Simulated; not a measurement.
A run. Input:

Input:
```yaml
crystal:
  lattice:
    - [3.234693598, 0.0, 0.0]
    - [-1.617346799, 2.8013268293, 0.0]
    - [0.0, 0.0, 5.2120971098]
  atoms:
    - { symbol: Zn, position: [0.6666666667, 0.3333333333, 0.002367243] }
    - { symbol: Zn, position: [0.3333333333, 0.6666666667, 0.502367243] }
    - { symbol: O, position: [0.6666666667, 0.3333333333, 0.622832757] }
    - { symbol: O, position: [0.3333333333, 0.6666666667, 0.122832757] }
kpoints:
  mp_grid: { grid: [10, 10, 6] }
hamiltonian:
  xc: r2scan
  pseudopotentials: { kind: paw }
scf:
  occupations: { method: gaussian, width: 0.01 }
relax:
  f_tol: 0.01
  max_steps: 60
  cell: { stress_tol: 0.03 }
output: { eigenvalues: true }
```

Output (shortened):

```
Pseudopotential: Zn, paw, valence charge 12
Pseudopotential: O, paw, valence charge 6
Functional definition: r2SCAN
Crystal: 4 atoms, lattice volume = 47.229 Å³
Basis set: ecut = 500 eV, 1165 PW (Γ), exchange–correlation on 96×96×160 points (64 copies of the dense FFT grid, shifted against one another)
Bands: 22, of which v1, the nominal top of the filled ones, is band 18 counted from 1 (17 counted from 0)
Symmetry: 12 space group operations
Space group: P63mc (ITA 186), of the structure as read, at distance tolerance 3.6e-5 Å
k-points: 56 of 600 (time reversal used)
SCF iter   1: F=—  HF=-7789.832009 eV  |F-HF|=—  |Δ(HF+E_count)|=         —  Δρ=2.03e-2  dr2=9.46e-2  dr2_τ=1.00e-1  ethr=1.77e-3  ⟨swp⟩=6.0  Hψ=5565  notcnv=0
preconditioner: auto → Resta (q_TF=auto, 2.608 Å⁻¹)
SCF iter   2: F=—  HF=-7789.856590 eV  |F-HF|=—  |Δ(HF+E_count)|=   2.46e-2  Δρ=4.95e-3  dr2=9.41e-3  dr2_τ=6.78e-4  ethr=2.63e-4  ⟨swp⟩=2.4  Hψ=2822  notcnv=0
SCF iter   3: F=—  HF=-7789.853992 eV  |F-HF|=—  |Δ(HF+E_count)|=   2.60e-3  Δρ=4.78e-3  dr2=5.40e-3  dr2_τ=2.13e-4  ethr=2.61e-5  ⟨swp⟩=2.0  Hψ=2352  notcnv=0
SCF iter   4: F=—  HF=-7789.852799 eV  |F-HF|=—  |Δ(HF+E_count)|=   1.19e-3  Δρ=5.54e-4  dr2=1.15e-4  dr2_τ=2.67e-5  ethr=1.50e-5  ⟨swp⟩=3.0  Hψ=2328  notcnv=0
SCF iter   5: F=—  HF=-7789.852876 eV  |F-HF|=—  |Δ(HF+E_count)|=   7.70e-5  Δρ=2.95e-4  dr2=2.39e-5  dr2_τ=2.03e-6  ethr=3.20e-7  ⟨swp⟩=2.4  Hψ=2112  notcnv=0
SCF iter   6: F=—  HF=-7789.852899 eV  |F-HF|=—  |Δ(HF+E_count)|=   2.26e-5  Δρ=4.50e-5  dr2=1.07e-6  dr2_τ=1.60e-8  ethr=6.64e-8  ⟨swp⟩=2.0  Hψ=1998  notcnv=0
SCF iter   7: F=—  HF=-7789.852899 eV  |F-HF|=—  |Δ(HF+E_count)|=   6.68e-7  Δρ=1.65e-5  dr2=1.10e-7  dr2_τ=7.14e-9  ethr=2.96e-9  ⟨swp⟩=2.0  Hψ=2131  notcnv=0
SCF iter   8: F=-7789.852899 eV  HF=-7789.852899 eV  |F-HF|=3.66e-8  |Δ(HF+E_count)|=   2.38e-8  Δρ=1.04e-5  dr2=4.90e-8  dr2_τ=3.86e-9  ethr=2.78e-10  ⟨swp⟩=5.2  Hψ=5402  notcnv=0
SCF 1 converged in 8 iterations: F = -7789.852899 eV  dr2 = 4.90e-8
relax step   1: F+E_penalty+E_count = -7789.85289931 eV  Δ(F+E_penalty+E_count) = +0.000e0 eV  max|allowed force component| = 6.314e-4 eV/Å  Δτ_max = 0.0000 Å  P = +0.027 GPa  Ω = 47.229 Å³  (8 SCF iters, dr2 threshold 1.00e-7 eV, accepted)
Crystal: 4 atoms, lattice volume = 47.233 Å³
iter 1 solved again at ethr=2.18e-10 eV; its pass at ethr=3.10e-3 eV (dr2=7.85e-8 eV) is discarded
SCF iter   1: F=—  HF=-7789.852897 eV  |F-HF|=—  |Δ(HF+E_count)|=         —  Δρ=2.02e-5  dr2=1.05e-7  dr2_τ=4.80e-7  ethr=2.18e-10  ⟨swp⟩=2.2  Hψ=6504  notcnv=0
preconditioner: auto → Resta (q_TF=auto, 2.608 Å⁻¹)
SCF iter   2: F=—  HF=-7789.852898 eV  |F-HF|=—  |Δ(HF+E_count)|=   2.03e-7  Δρ=1.04e-5  dr2=2.27e-8  dr2_τ=2.76e-9  ethr=2.18e-10  ⟨swp⟩=2.0  Hψ=2240  notcnv=0
SCF iter   3: F=—  HF=-7789.852898 eV  |F-HF|=—  |Δ(HF+E_count)|=   2.56e-9  Δρ=4.51e-6  dr2=4.86e-9  dr2_τ=3.19e-10  ethr=6.31e-11  ⟨swp⟩=3.0  Hψ=2240  notcnv=0
SCF iter   4: F=-7789.852898 eV  HF=-7789.852898 eV  |F-HF|=3.09e-11  |Δ(HF+E_count)|=  9.71e-10  Δρ=1.41e-6  dr2=5.23e-10  dr2_τ=3.55e-11  ethr=8.08e-12  ⟨swp⟩=4.1  Hψ=4454  notcnv=0
SCF 2 converged in 4 iterations: F = -7789.852898 eV  dr2 = 5.23e-10
relax step   2: F+E_penalty+E_count = -7789.85289756 eV  Δ(F+E_penalty+E_count) = +1.754e-6 eV  max|allowed force component| = 7.392e-4 eV/Å  Δτ_max = 0.0001 Å  P = +0.014 GPa  Ω = 47.233 Å³  energy of the carried Pulay correction = -2.781e-6 eV  (4 SCF …
Crystal: 4 atoms, lattice volume = 47.233 Å³
iter 1 solved again at ethr=1.66e-7 eV; its pass at ethr=3.10e-3 eV (dr2=5.96e-5 eV) is discarded
SCF iter   1: F=—  HF=-7789.852899 eV  |F-HF|=—  |Δ(HF+E_count)|=         —  Δρ=1.60e-6  dr2=7.87e-10  dr2_τ=5.62e-11  ethr=1.66e-7  ⟨swp⟩=3.0  Hψ=9061  notcnv=0
preconditioner: auto → Resta (q_TF=auto, 2.608 Å⁻¹)
SCF iter   2: F=—  HF=-7789.852900 eV  |F-HF|=—  |Δ(HF+E_count)|=   6.04e-7  Δρ=8.39e-7  dr2=1.98e-10  dr2_τ=2.69e-11  ethr=2.19e-12  ⟨swp⟩=3.1  Hψ=2850  notcnv=0
SCF iter   3: F=—  HF=-7789.852900 eV  |F-HF|=—  |Δ(HF+E_count)|=  6.46e-11  Δρ=4.15e-7  dr2=5.79e-11  dr2_τ=3.35e-12  ethr=1.00e-12  ⟨swp⟩=1.9  Hψ=1864  notcnv=0
SCF iter   4: F=—  HF=-7789.852900 eV  |F-HF|=—  |Δ(HF+E_count)|=  3.82e-11  Δρ=2.00e-7  dr2=1.02e-11  dr2_τ=3.87e-13  ethr=1.00e-12  ⟨swp⟩=4.8  Hψ=6125  notcnv=0
SCF iter   5: F=-7789.852900 eV  HF=-7789.852900 eV  |F-HF|=9.09e-13  |Δ(HF+E_count)|=  6.37e-12  Δρ=8.42e-8  dr2=2.07e-12  dr2_τ=9.40e-14  ethr=1.00e-12  ⟨swp⟩=5.4  Hψ=5500  notcnv=0
SCF 3 converged in 5 iterations: F = -7789.852900 eV  dr2 = 2.07e-12
relax step   3: F+E_penalty+E_count = -7789.85289952 eV  Δ(F+E_penalty+E_count) = -1.957e-6 eV  max|allowed force component| = 7.473e-4 eV/Å  Δτ_max = 0.0000 Å  P = +0.014 GPa  Ω = 47.233 Å³  stress off target by 1.63e-2 GPa  SCF on the basis re-selected at …
basis re-selected at this cell: Δ(F+E_penalty+E_count) = -1.957e-6 eV, ΔP = +0.000 GPa vs the last step
the relaxation is at rest under the 12 symmetry operations that the run kept from its start: a minimum is not shown …
SCF converged after 5 iterations
Stability not checked: this state was not tested for a lower state beside it, because too few of the mixer's solves of this state at the end of the SCF gave a …
Free energy (F): -7789.852900 eV
Harris-Foulkes:  -7789.852900 eV  (|F-HF|=9.09e-13)
Internal energy: -7789.852900 eV  (E = F + TS)
E sigma→0 (E₀):  -7789.852900 eV
Fermi energy:    7.589341 eV
--- Per-component energies (eV) ---
  E_band       = 49.694552
  E_kinetic    = 612.821136
  E_local      = -4005.775233  (includes V_loc(G=0)·N_el)
  E_nonlocal   = 1342.598977
  E_hartree    = 1653.121972
  E_xc         = -392.764861
  E_vxc        = -315.768185  (∫ρ·V_xc dr)
  E_paw        = -4029.067257  (= ΣΔE_a)
  E_vpaw       = -909.575143  (= ΣTr[D̂ρ^β])
  E_aug_tail   = 0.001862  (compensation charges beyond the density's cutoff)
  E_vtau       = 19.147146  (kinetic-family band-sum trace: ∫τ·v_τ [+ j·A + Jᵃ·Aᵃ] dr)
  E_ewald      = -2970.360376
  E_core_change = -0.429119  (= ΣΔE_core)
  E_smearing   =  0.000000  (= −TS)
  E_closure    = 0.000000  (closes the sum)
  Σ components = -7789.852900   (vs F -7789.852900, Δ=0.00e0)
  [band-id]    e_kinetic+e_local+e_nonlocal+2·e_hartree+e_vxc+e_vpaw+e_augmentation_tail+e_vtau = 49.694504   (vs E_band 49.694552, Δ=-4.81e-5)
--- Forces (eV/Å), atoms counted from 1 ---
  atom   1  Zn     0.00000000     0.00000000     0.00079341
  atom   2  Zn     0.00000000     0.00000000     0.00079341
  atom   3  O      0.00000000     0.00000000    -0.00070119
  atom   4  O      0.00000000     0.00000000    -0.00070119
  max |Σ_I F_I| component: 1.84e-4 eV/Å
--- Stress (GPa, compression-positive) ---
        0.016258       0.000000       0.000000
        0.000000       0.016258       0.000000
        0.000000       0.000000       0.008388
  P = ⅓ Tr σ = 0.0136 GPa (0.136 kbar)
--- Band table (eV; the first three rows and the last of 56) ---
  k-point 0: bands = ["-12.1573", "-11.4581", "1.1148", "1.1148", "1.1695", "1.2382", "1.3220", "1.3220", "2.3822", "2.3822", "2.5901", "2.5901", "2.8647", "6.1550", "6.1550", "6.8747", "6.9705", "6.9705", "8.2081", "12.8599", "15.8009", "20.7418"]
  k-point 1: bands = ["-12.1127", "-11.5074", "1.1185", "1.1210", "1.1227", "1.1227", "1.3014", "1.3014", "2.4011", "2.4011", "2.5820", "2.5820", "3.1822", "6.2108", "6.2108", "6.3739", "6.9173", "6.9173", "8.8005", "12.5865", "16.0445", "20.7427"]
  k-point 2: bands = ["-11.9892", "-11.6399", "0.9634", "1.0131", "1.1485", "1.1485", "1.2507", "1.2507", "2.4493", "2.4493", "2.5546", "2.5546", "3.8890", "5.5642", "6.3627", "6.3627", "6.7708", "6.7708", "9.8324", "11.8771", "16.7265", "19.2802"]
  k-point 55: bands = ["-11.3321", "-11.3321", "1.0859", "1.0859", "1.3806", "1.3806", "1.8741", "1.8741", "2.4238", "2.4238", "2.8642", "2.8642", "3.2619", "3.2619", "4.3249", "4.3249", "5.6748", "5.6748", "14.9403", "14.9403", "16.1478", "16.1478"]
--- Relaxed structure (2 steps of the walk, 2 accepted, 1 SCFs on fresh bases) ---
  F+E_penalty+E_count = -7789.85289952 eV   max|allowed force component| = 7.473e-4 eV/Å   (the final SCF, on the basis selected at the relaxed cell)
  cell:  # Å, volume = 47.2334 Å³
    - [3.234901704583692, 0.0, 0.0]
    - [-1.617450852291846, 2.8015070549150614, 0.0]
    - [0.0, 0.0, 5.21190320986158]
  atoms:
    - { symbol: Zn, position: [0.6666666666666666, 0.3333333333333333, 0.0023786262047936443] }
    - { symbol: Zn, position: [0.3333333333333333, 0.6666666666666666, 0.5023786262047936] }
    - { symbol: O, position: [0.6666666666666666, 0.3333333333333333, 0.6228213737952064] }
    - { symbol: O, position: [0.3333333333333333, 0.6666666666666666, 0.12282137379520638] }
```

Cost: roughly 30 core-seconds on shared cores.

Space group P6_3mc (wurtzite). The cell was relaxed with r²SCAN under the symmetry of its start.

Potentials: the later of the program's two PAW sets.

The program is a plane-wave DFT code.
